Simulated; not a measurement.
Total density of states per atom from DFT-r²SCAN with PAW potentials, in 0.25 eV bins, energy from the Fermi level:

```
E (eV) | states/eV/atom
    -7.85 | # 0.47
    -7.60 | ############################## 10.2
    -7.35 | ## 0.59
    -7.10 | ## 0.84
    -6.85 | ## 0.78
    -6.60 | # 0.38
    -6.35 |  0.03
    -6.10 |  0.00
    -5.85 |  0.02
    -5.60 |  0.11
    -5.35 | # 0.25
    -5.10 | # 0.38
    -4.85 | # 0.30
    -4.60 | # 0.22
    -4.35 | # 0.19
    -4.10 | # 0.18
    -3.85 | # 0.18
    -3.60 | # 0.22
    -3.35 | # 0.23
    -3.10 | # 0.26
    -2.85 | # 0.33
    -2.60 | # 0.45
    -2.35 | ## 0.54
    -2.10 | ## 0.65
    -1.85 | ### 0.90
    -1.60 | ######## 2.77
    -1.35 | ###### 1.99
    -1.10 | ### 0.98
    -0.85 | ### 1.16
    -0.60 | ####### 2.30
    -0.35 | ## 0.58
    -0.10 | ### 1.04
     0.15 | ## 0.65
     0.40 | #### 1.37
     0.65 | ## 0.76
     0.90 | # 0.42
     1.15 | # 0.28
     1.40 | # 0.19
     1.65 |  0.14
     1.90 | # 0.23
     2.15 | # 0.49
     2.40 | ## 0.84
     2.65 | ## 0.73
     2.90 | ## 0.54
     3.15 | ## 0.78
     3.40 | ##### 1.59
     3.65 | ### 1.02
     3.90 | ### 1.02
     4.15 | ##### 1.69
     4.40 | ########### 3.77
     4.65 | ##### 1.61
```

Problem. Pick the material that matches.
(A) Si3Mo5, I4/mcm (Si on 8h, Si on 4a, Mo on 16k, Mo on 4b)
(B) Li4Ca2MgSi2N6, C2/m (Pearson symbol mS30)
(C) ZrCuSi, Pnma (Zr on 4c, Si on 4c, Cu on 4c)
(D) SmZnSi, P-6m2 (Sm on 1a, Zn on 1d, Si on 1f)

Solution. D, SmZnSi, P-6m2 (Sm on 1a, Zn on 1d, Si on 1f). Within 0.5 eV of the Fermi level: Sm 4f 66 %, Sm 5d 21 %, Si 3p 7 %. Projections are on Löwdin-orthogonalised atomic valence shells; empty p or d shells of many metals are not among them.

The workflow started from a Materials Project entry (that database holds measured and hypothetical structures alike); the Crystallography Open Database copy checked does not list it. With Zn and Si taken as one species the cell has the higher symmetry P6/mmm, so it may be an ordered model of a mixed-site phase. Its standing as an ambient phase is unchecked. The cell was relaxed with r²SCAN under the symmetry of its start; its stability against distortions is not shown here. The final state is ferromagnetic, the only order run, not a proven ground state. The cell computed holds one magnetic atom, so no antiferromagnetic order was within reach. Caveat: open 4f shells can settle in a state that is not the lowest. Other orbital occupations within this spin state were not tried. No Hubbard U is applied. Scalar-relativistic: spin–orbit coupling is off unless named, which matters more the heavier the elements.

Potentials: the later of the program's two PAW sets.
